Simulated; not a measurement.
# Li₂ScPCO₇: ¹⁷O NMR of the central transition

Cell: a Materials Project structure (computed, not necessarily an observed phase), atoms as given.

Space group P2_1/m (No. 11); a = 5.0228, b = 6.5775, c = 8.6039 Å, β = 90.95°.

| site | Wyckoff | site symmetry | x | y | z |
| --- | --- | --- | --- | --- | --- |
| Li | 4f | 1 | 0.2248 | 0.9977 | 0.7811 |
| Sc | 2e | m | 0.7750 | 0.2500 | 0.6497 |
| P | 2e | m | 0.7136 | 0.7500 | 0.5799 |
| C | 2e | m | 0.7369 | 0.2500 | 0.9478 |
| O11 | 2e | m | 0.2936 | 0.7500 | 0.9056 |
| O12 | 2e | m | 0.9701 | 0.2500 | 0.8821 |
| O13 | 2e | m | 0.5318 | 0.2500 | 0.8490 |
| O14 | 4f | 1 | 0.8181 | 0.9397 | 0.6656 |
| O16 | 2e | m | 0.1910 | 0.2500 | 0.5931 |
| O17 | 2e | m | 0.4031 | 0.7500 | 0.5728 |

One atom of each set is listed.

Computed with an electronic-structure code: DFT, r2SCAN, plane waves and PAW, scalar-relativistic, 500 eV cutoff, Γ-centred 4×3×3 k-points, Fermi–Dirac smearing 0.02 eV.

¹⁷O has I = 5/2 and Q = -25.58 mb (Pyykkö 2018); at 23.5 T its Larmor frequency is ν₀ = 135.7 MHz. Only the quadrupole interaction is simulated: positions count from each site's isotropic chemical shift, and J coupling is left out, as are shift anisotropy and dipolar coupling, which fast spinning averages.

Simulated pattern of one O site (fast magic-angle spinning, Gaussian broadening 0.3 kHz):

```tsv
offset (kHz)	height
-9.130	0
-8.883	0
-8.636	4
-8.389	8
-8.142	8
-7.895	11
-7.648	18
-7.401	20
-7.154	21
-6.907	22
-6.660	23
-6.413	24
-6.167	25
-5.920	26
-5.673	28
-5.426	30
-5.179	33
-4.932	42
-4.685	79
-4.438	100
-4.191	84
-3.944	79
-3.697	86
-3.450	86
-3.203	68
-2.956	58
-2.709	52
-2.462	47
-2.215	44
-1.968	41
-1.722	39
-1.475	36
-1.228	35
-0.981	33
-0.734	32
-0.487	30
-0.240	26
0.007	10
0.254	0
0.501	0
```

**Question.** Which |C_Q| and η does the pattern imply?

**Answer.** The pattern spans 8.58 kHz before broadening and its centre of gravity is at -3.77 kHz, which fixes P_Q; the places of the horns and steps fix η. That gives P_Q = 9.23 MHz, |C_Q| = 8.43 MHz and η = 0.78, the values that the calculation gives site O11 (1 C at 1.27 Å, 2 Li at 1.98 Å). The other sites have |C_Q| = 7.25, 7.28, 5.52, 5.37, 5.25 MHz. The sign of C_Q can't be read from the pattern.

At this cell the principal stresses reach 5 GPa in size with r2SCAN, which can matter for small gradients. The largest force is 1.1 eV/Å, so the atoms aren't at the calculated equilibrium and relaxing them would move these values.

The run behind this (24 atoms in its input) took 73 s of wall time on one thread of Intel Xeon Platinum 8488C (Sapphire Rapids). The command was `dft run input.yaml --threads 1 --pin off --max-ram 2560MiB --backend cpu --events-out ev --progress --plain --runs-dir out`. The host was shared, so the time is rough. The program was a development build.
